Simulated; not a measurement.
Screening note. A window passes light between its electronic edge and the onset of multiphonon absorption; heavy ions push the second out, at a cost in hardness.

The reference row is sapphire. The long-wave limit is put at 2 times the highest longitudinal optical frequency, where two-phonon absorption ends; thick plates already absorb at somewhat shorter wavelengths.

Computed with a plane-wave PAW program. gap: HSE06, on its own or a semilocal cell; ω_LO: r²SCAN, linear response at the zone centre; ε∞: r²SCAN, linear response, mean over directions (which differ by under 30 %); shear modulus: r²SCAN, elastic tensor, Hill average. The HSE06 gaps are on its own cell throughout.

Model phases, started by placing the elements on a structure type or from a typed cell, with no claim that they are known: 4H-CdS; 6H-GaN. Spin–orbit coupling is left out unless named; in separate runs it moves the gap by LiTaO3 −0.12 eV (r²SCAN); it moves the gap of 4H-CdS, 6H-GaN by under 0.05 eV.

Definitions used: short edge = 1.2398 μm·eV/E_g; long limit = 10⁴/(2 ω_LO); octaves = log₂(long/short); Fresnel loss = ((n − 1)/(n + 1))², n = √ε∞.

| crystal | E_g (eV) | ω_LO (cm⁻¹) | ε∞ | shear modulus (GPa) | short-wave edge (μm) | long-wave limit (μm) | octaves | loss per surface (%) |
|---|---|---|---|---|---|---|---|---|
| sapphire (α-Al2O3), reference | 8.16 | 906 | 3.06 | 165 | 0.1519 | 5.519 | 5.2 | 7.4 |
| 4H-CdS | 2.14 | 294 | 5.45 | 17.0 | 0.5793 | 17.01 | 4.9 | 16.0 |
| LiTaO3 (R3c) | 5.40 | 851 | 4.63 | 92.9 | ? | ? | ? | ? |
| 6H-GaN | 3.06 | 735 | 5.53 | 113 | ? | ? | ? | ? |

What belongs in the gaps?


- LiTaO3: short-wave edge: 1.2398/5.40 = 0.2296 μm; long-wave limit: 10⁴/(2 × 851) = 5.875 μm; octaves: log₂(5.875/0.2296) = 4.7; loss per surface: 100 × ((√4.63 − 1)/(√4.63 + 1))² = 13.4 %.
- 6H-GaN: short-wave edge: 1.2398/3.06 = 0.4052 μm; long-wave limit: 10⁴/(2 × 735) = 6.803 μm; octaves: log₂(6.803/0.4052) = 4.1; loss per surface: 100 × ((√5.53 − 1)/(√5.53 + 1))² = 16.3 %.

Ranking by long-wave limit, highest first: 4H-CdS (17.01 ± 0.51), 6H-GaN (6.803 ± 0.20), LiTaO3 (5.875 ± 0.18), sapphire (5.519 ± 0.17). The ± follows from allowances picked for this note (ω_LO 3 %), carried to first order and added in quadrature; ≈ joins neighbours closer than their two ± added in quadrature. 3 of the 3 others clearly beat the reference on this figure.

Stability in moist air and impurity bands are not computed, and an indirect edge absorbs weakly at first. ε∞ is the long-wavelength electronic value; dispersion raises indices towards the gap. HSE06 gaps come from coarse meshes and special points. Where several phases of a formula are at hand, those over 0.1 eV/atom above the lowest were not drawn (by r²SCAN where it compared them, else by the largest value; a layered or molecular lowest phase counts only with a dispersion term); other phases could lie lower still. Crystals of Pb, Bi, Tl or Hg, those whose gap spin–orbit coupling moves by over 0.3 eV, and those of Te, I or Sb with no such test at hand were not drawn. The rows are a sample and no shortlist: familiar crystals first, some related and some not, whatever their agreement with measurement; tables with many equal figures were not kept. Limits of the draw: gap over 1.2 eV, no hydrogen; for ε, a gap over 0.5 eV at its level, values under 300, no layered crystals; no unfamiliar magnets, and cubic perovskites only if shown or known to be stable. As a rule kept out of such tables: 4f compounds, open-shell compounds run without a Hubbard term, cells found unstable in the tests at hand, cells close to a higher symmetry, and runs set to a pressure or over 12 % in volume from the crystal's fullest run.
